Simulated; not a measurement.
Yb (hcp (Mg type), P6_3/mmc) at seven volumes, DFT-LDA with PAW potentials, shape and atoms relaxed at each. One row is withheld.

```json
[
 {"V (Å³/atom)": "26.717", "P (GPa)": "2.80"},
 {"V (Å³/atom)": "27.597", "P (GPa)": "?"},
 {"V (Å³/atom)": "28.478", "P (GPa)": "0.79"},
 {"V (Å³/atom)": "29.359", "P (GPa)": "0.00"},
 {"V (Å³/atom)": "30.240", "P (GPa)": "-0.68"},
 {"V (Å³/atom)": "31.120", "P (GPa)": "-1.27"},
 {"V (Å³/atom)": "32.001", "P (GPa)": "-1.78"}
]
```

Task: Fit the shown pressures and predict the withheld one.

Result: P = (3/2)B₀(x^(7/2) − x^(5/2))[1 + (3/4)(B′ − 4)(x − 1)] with x = (V₀/V)^(2/3). Least squares on the six rows gives V₀ = 29.358 Å³/atom, B₀ = 24.5 GPa, B′ = 4.04. At V = 27.597, x = 1.0421 and P = 1.72 GPa. The run itself gave 1.71 GPa.

The workflow started from an entry of the Crystallography Open Database (COD), which files this formula under 2 space groups. It is not the phase usual at ambient conditions (space group No. 225). The LDA relaxation kept the symmetry of its start; its stability against distortions is not shown here. The workflow began spin-polarised and lost its moments. The volume moved by -29 % from the start of the relaxation. The start was the measured cell of hcp Yb, 41.63 Å³/atom, so this LDA treatment makes the metal far too dense, and the fitted V₀ and B₀ describe the calculation rather than real ytterbium. The 4f shell is in the valence. No Hubbard U is applied. Spin–orbit coupling is left out wherever it is not named.

Potentials: the later of the program's two PAW sets.
